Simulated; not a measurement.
Data sheet: Sc₂Si₂O₇ (DFT)

Sc$_{2}$Si$_{2}$O$_{7}$:
```
CELL_PARAMETERS angstrom
      3.23958     4.24446     0.00000
     -3.23958     4.24446     0.00000
     -1.02930     0.00000     4.58112
ATOMIC_POSITIONS crystal
  Sc 0.69045 0.69045 0.00000
  Sc 0.30955 0.30955 0.00000
  Si 0.22611 0.77389 0.40729
  Si 0.77389 0.22611 0.59271
  O  0.60475 0.07761 0.78812
  O  0.39525 0.92239 0.21188
  O  0.07761 0.60475 0.21188
  O  0.92239 0.39525 0.78812
  O  0.00000 0.00000 0.50000
  O  0.60308 0.39692 0.27858
  O  0.39692 0.60308 0.72142
```

Space group C2/m (No. 12); conventional cell a = 6.479 Å, b = 8.489 Å, c = 4.695 Å, α = γ = 90.00°, β = 102.66°.

Method: the unnamed program at the PBEsol level (PAW). Structure relaxed to zero pressure with the same functional. Other levels are named where they apply.

Cell and energy:

```
Item                                                          Result
-----------------------------------------------------  -------------
Volume per atom                                             11.45 Å³
Density                                                   3.40 g/cm³
Formation energy from the elements (no fitted shifts)  -3.21 eV/atom
```

Electronic structure:

```
Quantity                                                                                                                       Result
----------------------------------------  -------------------------------------------------------------------------------------------
Band gap                                                                                                           4.43 eV (indirect)
Valence-band maximum                      off the standard path, at k = (0.042, -0.042, 0.052) in fractions of the reciprocal vectors
Conduction-band minimum                                         at Y (k = 0.500, 0.500, 0.000 in fractions of the reciprocal vectors)
Smallest direct gap on the standard path                                                                                      4.59 eV
Electron effective mass                                                                           1.6, 1.8, 2.4 mₑ (principal values)
HSE06 gap on the PBEsol cell                                                                                                  6.45 eV
```

Mechanics:

```
Quantity                                                                                                                                                                                     Value
--------------------------------------------  ----------------------------------------------------------------------------------------------------------------------------------------------------
Bulk modulus (Birch–Murnaghan fit)                                                                                                                                                         161 GPa
Pressure derivative B′                                                                                                                                                                         2.6
Elastic constants (relaxed ions, GPa)         C11 = 295, C22 = 226, C33 = 256, C12 = 111, C13 = 127, C23 = 136, C44 = 94.1, C55 = 87.6, C66 = 63.5, C15 = -3.2, C25 = 31.8, C35 = 11.4, C46 = 15.1
Mechanical stability                                                                                                                                        stable (all eigenvalues of C positive)
Hill bulk and shear moduli                                                                                                                                                        167 and 72.8 GPa
Young's modulus                                                                                                                                                                            191 GPa
Poisson's ratio                                                                                                                                                                               0.31
Debye temperature from the elastic constants                                                                                                                                                 683 K
```

Dielectric response:

```
Quantity                                                                                   Value
--------------------------------------------------------  --------------------------------------
Electronic dielectric constant ε∞ (DFPT)                         3.73 (xx), 3.63 (yy), 3.43 (zz)
Static dielectric constant ε0 (ions relaxed, cell fixed)         12.1 (xx), 10.0 (yy), 9.26 (zz)
Born charges (a third of the trace)                       Sc +3.72, Si +3.68, O -2.19 to -2.00 e
```

Phonons:

```
Property                                                                   Value
--------------------------------------------------  ----------------------------
Highest zone-centre frequency (without LO–TO term)                     1128 cm⁻¹
Zone-centre stability                                     no imaginary mode at Γ
Dynamical stability on the path                     stable (no imaginary branch)
Zero-point energy                                                  86.1 meV/atom
Vibrational entropy at 300 K                             15.2 J/(K·mol of atoms)
```

The workflow started from a Materials Project entry (that database holds measured and hypothetical structures alike); the Crystallography Open Database files this formula in space group No. 12, but the cells were not matched. Its standing as an ambient phase is unchecked. Symmetry was held in the PBEsol relaxation. The run is not spin-polarised. The references are the lowest solids computed at this level, not always the standard phases (solids in place of the gases).

Potentials: the later of the program's two PAW sets.
